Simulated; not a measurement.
A: BaTiO3 (cubic perovskite), a = b = c = 3.994 Å, α = β = γ = 90.00°
B: MnO (rock salt), a = 4.4503 Å, b = 4.4503 Å, c = 4.4503 Å, α = 90.00°, β = 90.00°, γ = 90.00°
C: CaS (rock salt), a = b = c = 5.696 Å, α = β = γ = 90.00°
D: MgS (rock salt), a = b = c = 5.203 Å, α = β = γ = 90.00°

Scan: energy against volume (even scaling of the relaxed cell, symmetry kept). All come from one method, each on a k mesh of its own. All were relaxed with their symmetry unable to fall. At this level the bands of MnO touch or barely overlap; measurements give the solid a gap. BaTiO3 is run without spin polarisation. MnO is run spin-polarised and with no Hubbard U; the real compound is an antiferromagnetic insulator, a state that this run doesn't describe. Relaxed MnO ends ferromagnetic. This is a high-temperature form of BaTiO3. Other magnetic orders were not checked, so this need not be the ground state. (This holds for the magnetic or f-shell members.)

Q: Put the candidates in order of bulk modulus (fitted), highest first, for r2SCAN (plane waves to 500 eV, PAW, scalar-relativistic).

A: A (180 GPa), B (157 GPa), D (79.8 GPa), C (61.4 GPa)

(A scan under strain: stresses follow from slopes of the energy per volume, elastic moduli from its curvatures.)
